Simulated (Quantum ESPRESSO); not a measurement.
# LiNbF$_{6}$: field gradients at the nuclei

```yaml
crystal:
  lattice:
    - [2.55732, 1.47647, 4.55700]
    - [-2.55732, 1.47647, 4.55700]
    - [0.00000, -2.95293, 4.55700]
  atoms:
    - { symbol: Li, position: [0.50000, 0.50000, 0.50000] }
    - { symbol: Nb, position: [0.00000, 0.00000, 0.00000] }
    - { symbol: F, position: [0.12815, 0.75325, 0.36355] }
    - { symbol: F, position: [0.87185, 0.24675, 0.63645] }
    - { symbol: F, position: [0.36355, 0.12815, 0.75325] }
    - { symbol: F, position: [0.63645, 0.87185, 0.24675] }
    - { symbol: F, position: [0.75325, 0.36355, 0.12815] }
    - { symbol: F, position: [0.24675, 0.63645, 0.87185] }
```
The geometry is a computed Materials Project entry, not a measured one. It is LiNbF6 in R-3; whether this form has been observed was not checked. Stability against distortions was not tested. Forces on the atoms reach 0.43 eV/Å at this level. The run has no spin polarisation.

Principal values are ordered |Vxx| ≤ |Vyy| ≤ |Vzz|, η = (Vxx − Vyy)/Vzz, and C_Q = eQVzz/h is given by its size. Cores are frozen. Against all-electron runs on small test molecules, this scheme's |Vzz| missed by −6 to +4 % (−29 % in KF) on F. Nb had no test against all-electron runs.

Quadrupole moments taken as inputs (sizes, barn, from the tables of PySCF and pymatgen): ⁷Li 0.0401, ⁹³Nb 0.32.

Task: What do the calculations give at each independent site (field gradients by a PBE PAW density (pw.x of a modified build of Quantum ESPRESSO, JTH datasets) with the all-electron reconstruction of Petrilli and co-workers, 22.5 Ha, k-mesh 5×5×5 through Γ)?

Result: 
```csv
site,site symmetry,Vzz (a.u.),η_Q,∣C_Q∣ (MHz)
Li (atom 1),-3,under 0.02,–,under 0.19 (⁷Li)
Nb (atom 2),-3,-0.052,0.00,3.90 (⁹³Nb)
"F (atoms 3, 4, 5, 6, 7, 8)",1,0.492,0.10,–
```
